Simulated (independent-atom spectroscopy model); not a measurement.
Simulated survey. Each area is atoms × Dirac-Hartree-Slater cross section × dipole angular factor (unpolarised light) × TPP-2M mean free path, with flat transmission and tabulated elemental binding energies, so there are no chemical shifts. The TPP-2M gap parameter is set to 0, which shortens the paths if the solid is an insulator. Listed are full shells bound by more than 14 eV, with kinetic energy above 150 eV and area above 1 % of the strongest (a doublet is listed only if both partners pass the cuts on binding and kinetic energy, and then whole if its stronger partner passes 1 %); Auger lines and the 2s levels of N, O and F are left out, and shallow levels are bands in real solids. Conditions: photon energy 1486.7 eV, 54.7° between source and analyser; density 3.703 g/cm³.

Problem. Which composition gives this spectrum?

```
binding energy (eV)  relative intensity
               18.3                 4.0
               23.9                 8.7
               24.9                 6.1
               27.0                 6.1
               34.8                 3.1
               69.0                53.8
               70.0                37.0
               83.6                14.1
              137.1                 4.1
              182.0               100.0
              189.0                51.6
              257.0                44.7
              294.6                24.5
              297.3                12.5
              378.6                20.6
              484.9                59.5
              493.2                40.9
              714.6                31.8
              756.5                14.9
              884.7                 9.4
```

In this model the signal per atom, relative to the largest, is 0.206 for the peak at 294.6, 1.00 for the peak at 484.9, 0.280 for the peak at 182.0.

A. K₂SnBr₆
B. KSn₂Br₅
C. KSnBr₃
D. K₂Sn₂Br₅

Solution. A. Assignments: 18.3 K 3p, 23.9 Sn 4d5/2, 24.9 Sn 4d3/2, 27.0 Br 4s, 34.8 K 3s, 69.0 Br 3d5/2, 70.0 Br 3d3/2, 83.6 Sn 4p, 137.1 Sn 4s, 182.0 Br 3p3/2, 189.0 Br 3p1/2, 257.0 Br 3s, 294.6 K 2p3/2, 297.3 K 2p1/2, 378.6 K 2s, 484.9 Sn 3d5/2, 493.2 Sn 3d3/2, 714.6 Sn 3p3/2, 756.5 Sn 3p1/2, 884.7 Sn 3s. Intensity over signal per atom gives K 24.5/0.206 ≈ 120, Sn 59.5/1.00 ≈ 60, Br 100.0/0.280 ≈ 360, in the ratio 2 : 1 : 6.
